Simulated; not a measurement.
The relaxed structure here is a generated cell of WS2: the first start was made by placing the elements on the sites of a structure type, and the end was not matched to a known phase here, so it may be hypothetical. Known forms of WS2 include space group No. 194.

The end point of a relaxation of WS$_{2}$. Space group I4₁/amd (No. 141), anatase type. Method: PBEsol (plane waves to 420 eV, PAW, scalar-relativistic).

Space group I4₁/amd, origin choice 1 (No. 141); a = b = 4.7141 Å, c = 9.0281 Å, α = β = γ = 90.00°

```csv
atom,site,symmetry,x,y,z
W,4b,-4m2,0.0000,0.0000,0.5000
S,8e,2mm.,0.0000,0.0000,0.2299
```
(The calculation used a cell of 6 atoms; values per cell refer to that cell.)

| Item | Result |
|---|---|
| Volume per atom | 16.72 Å³ |
| Band gap | no gap (metallic) |
| Density of states at the Fermi level | about 0.48 states/eV/atom (0.05 eV Fermi–Dirac broadening, 14×14×14 k-mesh) |
| Shortest distances | S–W 2.36 Å; S–S 3.02 Å; W–W 3.26 Å |
| k-mesh | 14×14×14 |

No spin polarisation in the result.

The run could not lose the symmetry of its start, so the end can be a saddle point.
